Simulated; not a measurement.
HfSiO4 (zircon type, space group I4_1/amd)

```xyz
12
Lattice="-3.3227 3.3227 3.0071 3.3227 -3.3227 3.0071 3.3227 3.3227 -3.0071" Properties=species:S:1:pos:R:3 pbc="T T T"
O      3.3227     2.0987    -1.0890
O      3.3227     1.2241     2.5925
O      3.3227    -1.2241     2.5925
O      0.0000     1.2241     1.9181
O      1.2241     0.0000     4.0961
O      4.5468     0.0000     0.4146
O      2.0987     0.0000     0.4146
O      2.0987     3.3227     1.0890
Si     0.0000     0.0000     3.0071
Si     3.3227     0.0000     1.5035
Hf     0.0000     3.3227     1.5035
Hf     0.0000     0.0000     0.0000
```

A phonon eigenvector at Γ is frozen into this cell: atom i moves by Q times the vector below, so Q is the largest atomic displacement, in Å. The cell is held.

```
atom       x       y       z
----  ------  ------  ------
O1     0.000  -0.670  -0.409
O2     0.000  -0.670  -0.409
O3     0.000   0.670  -0.409
O4     0.000   0.670  -0.409
O5    -0.670   0.000  -0.409
O6     0.670   0.000  -0.409
O7    -0.670   0.000  -0.409
O8     0.670   0.000  -0.409
Si9    0.000   0.000   1.000
Si10   0.000   0.000   1.000
Hf11   0.000   0.000  -0.011
Hf12   0.000   0.000  -0.011
```

Level of theory: PBE (plane waves to 420 eV, PAW, scalar-relativistic). k mesh 6×6×6 (Γ-centred), Fermi-Dirac smearing 0.05 eV. The energy includes the smearing's −TS. HfSiO4 is run without spin polarisation. HfSiO4 was relaxed with its symmetry unable to fall. Relaxed HfSiO4 has the space group of a phase filed in the COD or a table of measured cells, and wasn't matched to it further. Spin-orbit coupling is left out, though Hf is heavy. ΔE is measured from the undisplaced structure.

Predict the ΔE (meV/cell) and −dE/dQ from forces (eV/Å) at Q (Å) = -0.100, -0.050, -0.033, 0.017, 0.100.


```csv
Q (Å),ΔE (meV/cell),−dE/dQ from forces (eV/Å)
-0.100,2317,48.533
-0.050,559,22.622
-0.033,247,14.878
0.017,61,-7.381
0.100,2317,-48.533
```

(For displaced atoms, the force is minus the slope of the energy, and its curvature is a force constant, which sets phonon frequencies.)
